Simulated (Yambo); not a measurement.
Given:

```xyz
2
Lattice="0.0000 2.2557 2.2557 2.2557 0.0000 2.2557 2.2557 2.2557 0.0000" Properties=species:S:1:pos:R:3 pbc="T T T"
O      1.1278     1.1278     1.1278
Zn     0.0000     0.0000     0.0000
```

Workflow: PBEsol (Quantum ESPRESSO, PseudoDojo norm-conserving, 84 Ry, scalar-relativistic), then G0W0 in Yambo (6×6×6 Γ-centred k mesh, bands 5 to 61 and a 10 Ry block in the screening, 61 bands in G with the Bruneval-Gonze terminator, plasmon pole fitted at 27.2 eV).

**Question.** Give the PBEsol and G0W0 gaps between the band edges found on this mesh, and say where the edges lie.

**Answer.** Edges: Γ → Γ. PBEsol: 0.70 eV; G0W0: 1.99 eV. Convergence of the G0W0 settings was not tested. Oxides, nitrides and fluorides with a shallow 3d shell are known to need far more bands and larger blocks. 

Geometry strained from the cell relaxed with PBEsol, atoms relaxed again.

This is not the ordinary phase of the substance.
